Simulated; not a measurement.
Relaxed CsPbF3 (cubic perovskite):

```yaml
crystal:
  lattice:
    - [4.83343, 0.00000, 0.00000]
    - [0.00000, 4.83343, 0.00000]
    - [0.00000, 0.00000, 4.83343]
  atoms:
    - { symbol: Cs, position: [0.50000, 0.50000, 0.50000] }
    - { symbol: Pb, position: [0.00000, 0.00000, 0.00000] }
    - { symbol: F, position: [0.00000, 0.50000, 0.00000] }
    - { symbol: F, position: [0.50000, 0.00000, 0.00000] }
    - { symbol: F, position: [0.00000, 0.00000, 0.50000] }
```

All values below come from r2SCAN (plane waves to 500 eV, PAW, scalar-relativistic). k mesh 6×6×6 (Γ-centred), Fermi-Dirac smearing 0.05 eV. CsPbF3 was relaxed with its symmetry unable to fall. Spin-orbit coupling is left out, though Pb is heavy.

One atom of the cell was then moved (with its periodic images), all else fixed, and the forces (eV/Å) came out as:

```json
[
 {"atom": "Cs1", "Fx": "-1.312", "Fy": "0.000", "Fz": "0.000"},
 {"atom": "Pb2", "Fx": "0.716", "Fy": "0.000", "Fz": "0.000"},
 {"atom": "F3", "Fx": "0.276", "Fy": "0.000", "Fz": "0.000"},
 {"atom": "F4", "Fx": "0.044", "Fy": "0.000", "Fz": "0.000"},
 {"atom": "F5", "Fx": "0.276", "Fy": "0.000", "Fz": "0.000"}
]
```

Q: Which atom was moved, and by which vector (Å)?

A: Cs1, by (1.03, 0.00, 0.00), 1.03 Å in all.

(A displaced cell: forces are minus the slopes of the energy, force constants its curvatures, and phonons follow from these.)
